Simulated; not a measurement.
## LiBC$_{4}$N$_{4}$: reading a single point

```xyz
10
Lattice="5.4694 0.0000 0.0000 0.0000 5.4694 0.0000 0.0000 0.0000 5.4694" Properties=species:S:1:pos:R:3 pbc="T T T"
Li    2.7347    2.7347    2.7347
B     0.0000    0.0000    0.0000
C     4.5568    0.9126    0.9126
C     0.9126    0.9126    4.5568
C     0.9126    4.5568    0.9126
C     4.5568    4.5568    4.5568
N     3.8992    1.5703    1.5703
N     1.5703    1.5703    3.8992
N     1.5703    3.8992    1.5703
N     3.8992    3.8992    3.8992
```

Level: PBE, no spin polarisation; 420 eV; 5×5×5 Γ-centred mesh; fermi-dirac occupations (width 0.1 eV); the program, fixed geometry.

**Charges.** Bader charges in e: Li +0.89, B +2.03, C +0.59, N -1.32. In the mean B gives up most and N takes most.
**Band edges.** Within 0.7 eV of the edges, the states project mainly on N p (57 %) and C p (37 %) below the gap and on C p (42 %) and N p (42 %) above it.
**Forces.** The largest is on N7 (and as large on other atoms): 2.28 eV/Å, components (-1.31, 1.31, 1.31). It makes 180° with the line to a nearest neighbour, C3 at 1.14 Å, pointing away from it.
**Electronic structure.** The gap is 6.58 eV, indirect (the least direct gap found is 6.70 eV). A semilocal functional usually gives too small a gap.
**Formation energy.** 0.00 eV an atom against the elements' usual phases (free molecules for gases, crystals otherwise, with no correction for O₂ or N₂), too near zero to call. Relaxing would lower it.
**Stress.** The pressure is 4.4 GPa (compression positive), so with the atoms held at these fractions the cell would first expand; the forces are large, so a full relaxation may end otherwise.

Origin: a database entry at a rescaled volume. 

The run behind this (10 atoms in its input) needed 2.1 min on one thread (processor not recorded). The program was a development build.
